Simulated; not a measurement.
A run. Input:

Input:
```yaml
crystal:
  lattice:
    - [3.9980078052, 2.3082508825, 2.6211539586]
    - [-3.9980078052, 2.3082508825, 2.6211539586]
    - [0.0, -4.6165017651, 2.6211539586]
  atoms:
    - { symbol: Si, position: [0.7148162012, 0.2851837988, 0.5] }
    - { symbol: Si, position: [0.5, 0.7148162012, 0.2851837988] }
    - { symbol: Si, position: [0.2851837988, 0.5, 0.7148162012] }
    - { symbol: O, position: [0.3089561634, 0.6910438366, 0.5] }
    - { symbol: O, position: [0.5, 0.3089561634, 0.6910438366] }
    - { symbol: O, position: [0.6910438366, 0.5, 0.3089561634] }
    - { symbol: O, position: [0.0, 0.3335718736, 0.6664281264] }
    - { symbol: O, position: [0.6664281264, 0.0, 0.3335718736] }
    - { symbol: O, position: [0.3335718736, 0.6664281264, 0.0] }
kpoints:
  mp_grid: { grid: [6, 6, 6] }
  band_path:
    path:
      - [[0.0, 0.0, 0.0], [0.5, 0.0, 0.0], [0.5, -0.5, 0.5], [0.3815821925, -0.6184178075, 0.3815821925]]  # Γ-L-T-P_0
      - [[0.3815821925, 0.3815821925, 0.3815821925], [0.0, 0.0, 0.0], [0.5, -0.5, 0.0]]  # P_2-Γ-F
      - [VBM, CBM]
    npoints: 22
basis: { xc_grid: 2 }
hamiltonian:
  xc: pbesol
  pseudopotentials: { paw: { folder: ./paw }, kind: paw }
scf:
  n_extra_bands: 18
  convergence: { dr2_threshold: 0.0000000001 }
  occupations: { method: fixed }
checkpoint: { write: static.run }
output:
  forces: true
  stress: true
  eigenvalues: true
  cutoff_correction: 700 eV
  dos:
    e_range: [-15.0, 12.0]
    de: 0.05
    nscf_kmesh: { grid: [8, 8, 8] }
    projected: { site_lists: { cell: [O, Si] } }
```

Output (shortened):

```
Pseudopotential: Si, paw, valence charge 4
Pseudopotential: O, paw, valence charge 6
Functional definition: PBEsol
Crystal: 9 atoms, lattice volume = 145.134 Å³
Basis set: ecut = 420 eV, 2829 PW (Γ), exchange–correlation on 72×72×72 points (8 copies of the dense FFT grid, shifted against one another)
Bands: 42, of which v1, the nominal top of the filled ones, is band 24 counted from 1 (23 counted from 0)
Symmetry: 6 space group operations
Space group: R32 (ITA 155), of the structure as read, at distance tolerance 5.3e-5 Å
k-points: 32 of 216 (time reversal used)
SCF iter   1: F=—  HF=-5244.150121 eV  |F-HF|=—  |Δ(HF+E_count)|=         —  Δρ=1.08e-1  dr2=1.58e1  ethr=3.10e-3  ⟨swp⟩=4.9  Hψ=5454  notcnv=0  defer=487
preconditioner: auto → Resta (q_TF=auto, 2.269 Å⁻¹)
SCF iter   2: F=—  HF=-5239.829827 eV  |F-HF|=—  |Δ(HF+E_count)|=    4.32e0  Δρ=4.08e-2  dr2=9.85e-1  ethr=3.10e-3  ⟨swp⟩=3.0  Hψ=2669  notcnv=0  defer=490
SCF iter   3: F=—  HF=-5239.686001 eV  |F-HF|=—  |Δ(HF+E_count)|=   1.44e-1  Δρ=1.80e-2  dr2=2.97e-1  ethr=2.05e-3  ⟨swp⟩=3.0  Hψ=1606  notcnv=0  defer=506
SCF iter   4: F=—  HF=-5239.669948 eV  |F-HF|=—  |Δ(HF+E_count)|=   1.61e-2  Δρ=1.60e-3  dr2=4.30e-3  ethr=6.18e-4  ⟨swp⟩=3.0  Hψ=1765  notcnv=0  defer=509
SCF iter   5: F=—  HF=-5239.676703 eV  |F-HF|=—  |Δ(HF+E_count)|=   6.76e-3  Δρ=1.46e-3  dr2=2.43e-3  ethr=8.96e-6  ⟨swp⟩=3.3  Hψ=2034  notcnv=0  defer=509
SCF iter   6: F=—  HF=-5239.676582 eV  |F-HF|=—  |Δ(HF+E_count)|=   1.21e-4  Δρ=2.83e-4  dr2=1.42e-4  ethr=5.06e-6  ⟨swp⟩=3.2  Hψ=1947  notcnv=0  defer=512
SCF iter   7: F=—  HF=-5239.676725 eV  |F-HF|=—  |Δ(HF+E_count)|=   1.43e-4  Δρ=6.67e-5  dr2=8.91e-6  ethr=2.95e-7  ⟨swp⟩=2.2  Hψ=1592  notcnv=0  defer=512
SCF iter   8: F=—  HF=-5239.676517 eV  |F-HF|=—  |Δ(HF+E_count)|=   2.08e-4  Δρ=1.39e-5  dr2=3.44e-7  ethr=1.86e-8  ⟨swp⟩=2.0  Hψ=1569  notcnv=0  defer=491
SCF iter  11: F=-5239.676516 eV  HF=-5239.676516 eV  |F-HF|=4.00e-11  |Δ(HF+E_count)|=  4.23e-10  Δρ=2.51e-7  dr2=6.17e-11  ethr=1.00e-12  ⟨swp⟩=17.6  Hψ=11113  notcnv=0
SCF 1 converged in 11 iterations: F = -5239.676516 eV  dr2 = 6.17e-11
NSCF: frozen V_eff on 32 k-points
NSCF: frozen V_eff on 32 k-points
NSCF: frozen V_eff on 32 k-points
NSCF: frozen V_eff on 32 k-points
NSCF: frozen V_eff on 32 k-points
NSCF: frozen V_eff on 8 k-points
NSCF: frozen V_eff on 3 k-points
NSCF: frozen V_eff on 14 k-points
NSCF: frozen V_eff on 4 k-points
NSCF: frozen V_eff on 8 k-points
NSCF: frozen V_eff on 4 k-points
NSCF: frozen V_eff on 11 k-points
NSCF: frozen V_eff on 1 k-points
NSCF: frozen V_eff on 135 k-points
NSCF: frozen V_eff on 65 k-points
SCF converged after 11 iterations
Free energy (F): -5239.676516 eV
Harris-Foulkes:  -5239.676516 eV  (|F-HF|=4.00e-11)
Internal energy: -5239.676516 eV  (E = F + TS)
E sigma→0 (E₀):  -5239.676516 eV
Estimated correction to a cutoff of 700 eV: -0.030525 eV
Fermi energy:    0.154065 eV
--- Per-component energies (eV) ---
  E_band       = -315.381286
  E_kinetic    = 1161.202059
  E_local      = -3821.380416  (includes V_loc(G=0)·N_el)
  E_nonlocal   = 382.420058
  E_hartree    = 1463.389786
  E_xc         = -594.925240
  E_vxc        = -691.513670  (∫ρ·V_xc dr)
  E_paw        = -2441.596869  (= ΣΔE_a)
  E_vpaw       = -272.894284  (= ΣTr[D̂ρ^β])
  E_aug_tail   = 0.004976  (compensation charges beyond the density's cutoff)
  E_ewald      = -1389.097279
  E_core_change = 0.306410  (= ΣΔE_core)
  E_smearing   =  0.000000  (= −TS)
  E_closure    = 0.000000  (closes the sum)
  Σ components = -5239.676516   (vs F -5239.676516, Δ=0.00e0)
  [band-id]    e_kinetic+e_local+e_nonlocal+2·e_hartree+e_vxc+e_vpaw+e_augmentation_tail = -315.381706   (vs E_band -315.381286, Δ=-4.20e-4)
--- Forces (eV/Å), atoms counted from 1 ---
  atom   1  Si    -0.00019215     0.00000000     0.00000000
  atom   2  Si     0.00009608    -0.00016641     0.00000000
  atom   3  Si     0.00009608     0.00016641     0.00000000
  atom   4  O      0.00035015     0.00000000     0.00000000
  atom   5  O     -0.00017507     0.00030323     0.00000000
  atom   6  O     -0.00017507    -0.00030323     0.00000000
  atom   7  O      0.00001750    -0.00003032     0.00000000
  atom   8  O      0.00001750     0.00003032     0.00000000
  atom   9  O     -0.00003501     0.00000000     0.00000000
  max |Σ_I F_I| component: 3.83e-17 eV/Å
--- Stress (GPa, compression-positive) ---
        0.005589       0.000000       0.000000
        0.000000       0.005589       0.000000
        0.000000       0.000000       0.000513
  P = ⅓ Tr σ = 0.0039 GPa (0.039 kbar)
--- Band table (eV; the first three rows and the last of 32) ---
  k-point 0: bands = ["-19.0670", "-17.4994", "-17.4994", "-17.0827", "-16.9388", "-16.9388", "-8.0909", "-8.0909", "-5.4470", "-4.7436", "-4.7436", "-4.3775", "-3.5848", "-2.4079", "-2.4079", "-1.6194", "-1.5674", "-1.5674", "-1.4974", "-0.7126", "-0.7126", …
  k-point 1: bands = ["-19.0200", "-17.7314", "-17.3480", "-17.0667", "-16.9676", "-16.9062", "-8.3698", "-7.6726", "-5.4420", "-4.8392", "-4.6994", "-4.4170", "-3.5706", "-2.4519", "-2.3336", "-1.7756", "-1.5751", "-1.5571", "-1.4430", "-0.7525", "-0.6960", …
  k-point 2: bands = ["-18.9035", "-17.9828", "-17.2817", "-17.0231", "-16.9821", "-16.8936", "-8.5210", "-7.1872", "-5.4649", "-4.9723", "-4.6849", "-4.5059", "-3.5459", "-2.4927", "-2.2397", "-2.0319", "-1.5319", "-1.5046", "-1.4301", "-0.8092", "-0.7280", …
  k-point 31: bands = ["-18.2066", "-18.1222", "-18.1222", "-16.9917", "-16.9046", "-16.9046", "-7.2901", "-6.5258", "-6.5258", "-5.3335", "-4.6396", "-4.6396", "-3.5282", "-2.6762", "-2.1790", "-2.1790", "-1.9144", "-0.9804", "-0.9804", "-0.8560", "-0.8560", …
```

Cost: very roughly 90 core-seconds on shared cores.

The first step of the workflow began from a Materials Project structure, measured or hypothetical; the Crystallography Open Database copy checked does not list it. It is not the phase usual at ambient conditions (space group No. 92, 152, 154). The cell was relaxed with PBEsol under the symmetry of its start; whether a distortion lowers the energy is not shown.

Potentials: the earlier of the program's two PAW sets. The files were generated under PBE; for other functionals the program regenerates the frozen cores, and for LDA and PBEsol the local potential too.

The program is a plane-wave DFT code.
